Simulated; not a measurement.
Here is the system:

Gd:
```yaml
crystal:
  lattice:
    - [3.53967, 0.00000, 0.00000]
    - [-1.76984, 3.06545, 0.00000]
    - [0.00000, 0.00000, 5.64493]
  atoms:
    - { symbol: Gd, position: [0.33333, 0.66667, 0.50000] }
    - { symbol: Gd, position: [0.66667, 0.33333, 0.00000] }
```
The run is spin-polarised.

This is the PBEsol-relaxed structure.

**Question.** All from PBEsol in a plane-wave PAW code, unless another level is named. Predict the magnetic order.

**Answer.** antiferromagnetic.

Space group P6_3/mmc (hcp (Mg type)). Symmetry was held in the PBEsol relaxation, as lowered by the spin order. The final state is antiferromagnetic, chosen from 5 collinear starts compared on coarse meshes (ties went to the first, and starts can fall back to one state), not a proven ground state. Textbook magnetic order: ferromagnetic. The 4f shell is in the valence, and the state reached may lie above the lowest one. No Hubbard U is applied. Scalar-relativistic: spin–orbit coupling is off unless named, which matters more the heavier the elements.

Potentials: the later of the program's two PAW sets.
